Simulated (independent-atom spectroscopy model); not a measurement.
## X-ray reflectivity of V / IrO₂ / Si

Simulated: specular X-ray reflectivity by Parratt recursion with Névot-Croce roughness and Henke factors; no beam divergence or background; θ is the grazing angle of incidence, not 2θ. Photon energy 8047.8 eV; layers from the top.

| layer | density (g/cm³) | thickness (nm) | roughness of its top (nm) |
| --- | --- | --- | --- |
| V | 5.35 | 2.76 | 0.46 |
| IrO₂ | 11.07 | 12.8 | 0.69 |
| Si | 2.33 | substrate | 0.22 |

| θ (°) | log₁₀ R |
| --- | --- |
| 0.1 | -0.02 |
| 0.15 | -0.03 |
| 0.2 | -0.05 |
| 0.25 | -0.06 |
| 0.3 | -0.09 |
| 0.35 | -0.13 |
| 0.4 | -0.22 |
| 0.45 | -0.48 |
| 0.5 | -1.39 |
| 0.55 | -2.03 |
| 0.6 | -1.54 |
| 0.65 | -1.76 |
| 0.7 | -2.39 |
| 0.75 | -2.80 |
| 0.8 | -2.53 |
| 0.85 | -2.60 |
| 0.9 | -2.97 |
| 0.95 | -3.09 |
| 1 | -2.81 |
| 1.05 | -2.75 |
| 1.1 | -2.97 |
| 1.15 | -3.64 |
| 1.2 | -4.06 |
| 1.25 | -3.26 |
| 1.3 | -3.03 |
| 1.35 | -3.10 |
| 1.4 | -3.46 |
| 1.45 | -4.51 |
| 1.5 | -4.18 |
| 1.55 | -3.55 |
| 1.6 | -3.42 |
| 1.65 | -3.55 |
| 1.7 | -4.00 |
| 1.75 | -4.95 |
| 1.8 | -4.34 |
| 1.85 | -3.93 |
| 1.9 | -3.88 |
| 1.95 | -4.07 |
| 2 | -4.53 |
| 2.05 | -4.83 |
| 2.1 | -4.46 |
| 2.15 | -4.28 |
| 2.2 | -4.34 |
| 2.25 | -4.59 |
| 2.3 | -4.91 |
| 2.35 | -4.82 |
| 2.4 | -4.62 |
| 2.45 | -4.59 |
| 2.5 | -4.75 |
| 2.55 | -5.03 |
| 2.6 | -5.13 |
| 2.65 | -4.95 |
| 2.7 | -4.84 |
| 2.75 | -4.90 |
| 2.8 | -5.10 |
| 2.85 | -5.33 |
| 2.9 | -5.30 |
| 2.95 | -5.15 |
| 3 | -5.11 |
| 3.05 | -5.21 |

The reflectivity stays below one half from 0.45° on. Away from its ends the grid shows 10 minima deeper than 0.02 in log₁₀ R, and log₁₀ R is -5.2 at 3.05°.
